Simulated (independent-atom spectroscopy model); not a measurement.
## X-ray reflectivity of MoS₂ / Cr / Si

Simulated: specular X-ray reflectivity by Parratt recursion with Névot-Croce roughness and Henke factors; no beam divergence or background; θ is the grazing angle of incidence, not 2θ. Photon energy 6930.3 eV; layers from the top.

```
layer  density (g/cm³)  thickness (nm)  roughness of its top (nm)
 MoS₂             5.05            26.5                       0.24
   Cr             6.53            5.52                       0.95
   Si             2.33       substrate                       0.94
```

| θ (°) | log₁₀ R |
| --- | --- |
| 0.09 | -0.01 |
| 0.13 | -0.02 |
| 0.17 | -0.03 |
| 0.21 | -0.04 |
| 0.25 | -0.05 |
| 0.29 | -0.08 |
| 0.33 | -0.12 |
| 0.37 | -0.31 |
| 0.41 | -0.95 |
| 0.45 | -0.85 |
| 0.49 | -2.29 |
| 0.53 | -1.24 |
| 0.57 | -1.44 |
| 0.61 | -2.85 |
| 0.65 | -1.85 |
| 0.69 | -1.79 |
| 0.73 | -2.45 |
| 0.77 | -2.67 |
| 0.81 | -2.24 |
| 0.85 | -2.45 |
| 0.89 | -2.99 |
| 0.93 | -2.74 |
| 0.97 | -2.69 |
| 1.01 | -3.05 |
| 1.05 | -3.13 |
| 1.09 | -2.91 |
| 1.13 | -3.06 |
| 1.17 | -3.50 |
| 1.21 | -3.30 |
| 1.25 | -3.12 |
| 1.29 | -3.34 |
| 1.33 | -3.78 |
| 1.37 | -3.53 |
| 1.41 | -3.38 |
| 1.45 | -3.58 |
| 1.49 | -3.92 |
| 1.53 | -3.77 |
| 1.57 | -3.65 |
| 1.61 | -3.80 |
| 1.65 | -4.02 |

The reflectivity stays below one half from 0.37° on. Away from its ends the grid shows 9 minima deeper than 0.02 in log₁₀ R, and log₁₀ R is -4.0 at 1.65°.
